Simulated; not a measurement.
# Computed properties of TaSi

TaSi (rock salt, Fm-3m), a = b = c = 5.128 Å, α = β = γ = 90.00°; the cell used has 2 atoms.

Space group Fm-3m (No. 225), rock salt; conventional cell a = b = c = 5.128 Å, α = β = γ = 90.00°.

Method: DFT-r²SCAN with PAW potentials. Structure relaxed to zero pressure with the same functional. Other levels are named where they apply.

Cell and energy:

```json
{
 "volume_per_atom": "16.86 Å³",
 "density": "10.29 g/cm³",
 "Formation energy from the elements (no fitted shifts)": "-0.046 eV/atom"
}
```

Electronic structure:

```json
{
  "electronic_character": "metallic (no gap)",
  "Density of states at the Fermi level": "0.54 states/eV per atom (mean over ±0.08 eV)"
}
```

Mechanics:

```json
{
 "Bulk modulus (Birch–Murnaghan fit)": "170 GPa",
 "Pressure derivative B′": "4.0",
 "Elastic constants (relaxed ions, GPa)": "C11 = 408, C12 = 49.1, C44 = 43.6",
 "mechanical_stability": "stable (all eigenvalues of C positive)",
 "hill_bulk_and_shear_moduli": "169 and 80.2 GPa",
 "Young's modulus": "208 GPa",
 "Poisson's ratio": "0.29",
 "debye_temperature_from_the_elastic_constants": "362 K"
}
```

A made-up cell: these elements were put on the sites of a structure type; neither database checked (COD, Materials Project) lists it. Its standing as an ambient phase is unchecked. The r²SCAN relaxation kept the symmetry of its start; whether a distortion lowers the energy is not shown. No spin polarisation was allowed. As this level gives no gap, shear constants depend on the k-mesh and smearing (Fermi–Dirac, 0.1 eV here). The references are the lowest solids computed at this level, not always the standard phases. Scalar-relativistic: spin–orbit coupling is off unless named, which matters more the heavier the elements.

Potentials: the later of the program's two PAW sets.
